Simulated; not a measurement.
SiNi3, in the lowest among the structures calculated here: Pm-3m (No. 221), cP4, Cu3Au type; a = b = c = 3.4611 Å, α = β = γ = 90.00°; Si 1a (0.000, 0.000, 0.000); Ni 3c (0.000, 0.500, 0.500). The numbers are results of PBEsol (plane waves to 420 eV, PAW, scalar-relativistic), not measurements. Element references, the lowest calculated here: Si (Fd-3m), Ni (Fm-3m, ferromagnetic).

Q: Estimate the formation energy of this Pm-3m form of SiNi3 from the elements that PBEsol returns for this input.

A: -0.53 eV/atom.

Static energies, no anion corrections, no zero-point energy. Values are rounded to 0.01 eV/atom. The relaxation of SiNi3 began with parallel moments on Ni, and the final state is non-magnetic.
